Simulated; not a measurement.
GdGa:
```
CELL_PARAMETERS angstrom
      2.12404    -5.55067     0.00000
      2.12404     5.55067     0.00000
      0.00000     0.00000     4.13838
ATOMIC_POSITIONS crystal
  Gd 0.64431 0.35569 0.75000
  Gd 0.35569 0.64431 0.25000
  Ga 0.93042 0.06958 0.75000
  Ga 0.06958 0.93042 0.25000
```
The run started spin-polarised and ended ferromagnetic.

Relaxed with r²SCAN. Special points in fractions of this cell's reciprocal vectors: Γ (0.000, 0.000, 0.000); Y (-0.500, 0.500, 0.000); C0 (-0.287, 0.713, 0.000); Σ0 (0.287, 0.287, 0.000); Z (0.000, 0.000, 0.500); A0 (0.287, 0.287, 0.500); E0 (-0.287, 0.713, 0.500); T (-0.500, 0.500, 0.500); S (0.000, 0.500, 0.000); R (0.000, 0.500, 0.500).

List the band energies nearest the Fermi level at these points for plane-wave PAW r²SCAN.

In eV from the Fermi level; about four levels below and three above (degenerate sets whole), none deeper than 8.9 eV; points with the same levels are listed once.

```tsv
k	below	above
Γ ↑	-1.84 -1.01 -0.58 -0.09	0.69 1.53 1.76
Y ↑	-1.09 -0.82 -0.41 -0.34	0.08 2.20 2.24
C0 ↑	-3.67 -1.34 -1.14 -0.61	0.89 0.94 1.84
Z ↑	-0.76 -0.76 -0.64 -0.64	4.01 4.01 4.01 4.01
A0 ↑	-0.98 -0.98 -0.38 -0.38	3.41 3.41 4.30 4.30
T ↑	-3.04 -3.04 -0.05 -0.05	0.56 0.56 2.03 2.03
S ↑	-2.72 -2.36 -1.07 -0.57	0.61 0.82 2.43
R ↑	-1.20 -1.20 -0.53 -0.53	3.87 3.87 4.33 4.33
Γ ↓	-8.66 -4.47 -0.83 -0.25	0.02 0.28 1.61
Y ↓	-8.18 -5.03 -0.58 -0.27	0.05 0.49 0.64
C0 ↓	-2.81 -0.85 -0.81 -0.07	1.65 1.66 1.68
Z ↓	-1.28 -1.28 -0.13 -0.13	0.73 0.73 1.79 1.79
A0 ↓	-1.71 -1.71 -0.37 -0.37	1.35 1.35 1.78 1.78
T ↓	-5.99 -5.99 -2.20 -2.20	0.33 0.33 1.35 1.35
S ↓	-2.49 -1.24 -0.82 -0.15	1.61 1.74 1.74
R ↓	-1.41 -1.41 -0.61 -0.61	1.31 1.31 1.82 1.82
```

Space group Cmcm. The first step of the workflow began from a Materials Project structure, measured or hypothetical; the Crystallography Open Database copy checked does not list it. Whether it is the stable phase at ambient conditions was not checked. The cell was relaxed with r²SCAN under the symmetry of its start; whether a distortion lowers the energy is not shown. Spin order of the final state: ferromagnetic, chosen from 2 collinear starts compared on coarse meshes (ties went to the first, and starts can fall back to one state), not a proven ground state. Caveat: open 4f shells can settle in a state that is not the lowest. Other orbital occupations within this spin state were not tried. No Hubbard U is applied. Spin–orbit coupling is left out wherever it is not named.

Potentials: the later of the program's two PAW sets.
